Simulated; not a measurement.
## HfBr2: balancing the decomposition

The calculation used DFT PBE, scalar-relativistic, plane waves, PAW. Settings: cutoff 420 eV, Γ-centred meshes spaced at most about 0.3 Å⁻¹, and about 0.25 Å⁻¹ or finer for metals (2π included), Gaussian smearing. No spin polarisation.

Formation energies are uncorrected and refer to the elements' standard structures at the same level. The references include crystalline Br.

All energies are static (0 K, no zero-point motion). No dispersion correction is applied, so the spacing and binding between layers, chains or molecules are poorly described (HfBr2 P6/mmm, HfBr4 Pa-3). Spin–orbit coupling, which can matter for Hf, is left out. The reference form of Br is held partly by dispersion forces, which this level lacks.

A trial structure of HfBr2 (reached from: random cell; relaxed: space group P6/mmm (No. 191), a = 3.679 Å, c = 9.390 Å) has a formation energy of -0.564 eV/atom. At its composition the lowest mixture among the elements and 2 reference phases computed alike (others may be missing) consists of these:

```json
{"phase": "Hf (solid)", "source": "element", "ΔE_f (eV/atom)": "-0.001"}
{"phase": "HfBr4 (Pa-3)", "source": "Materials Project", "ΔE_f (eV/atom)": "-1.379"}
```

The lowest database cell of Hf (-0.001) lies slightly below the reference, hence the non-zero entry.

Q: Write the balanced decomposition and find its energy per atom, per formula unit and per mole of formula units.

A: Balancing Hf and Br gives 2 HfBr2 → Hf + HfBr4. The left side holds 6 atoms, and the products take 1/6 (Hf) and 5/6 (HfBr4) of them. The mixture therefore lies at 1/6 × (-0.001) + 5/6 × (-1.379) = -1.149 eV/atom. The reaction energy is -1.149 − (-0.564) = -0.585 eV/atom. Times 3 atoms that is -1.755 eV per HfBr2, and times 96.485 it is -169 kJ per mole of HfBr2. Decomposition is downhill, so the trial structure is unstable against this mixture.
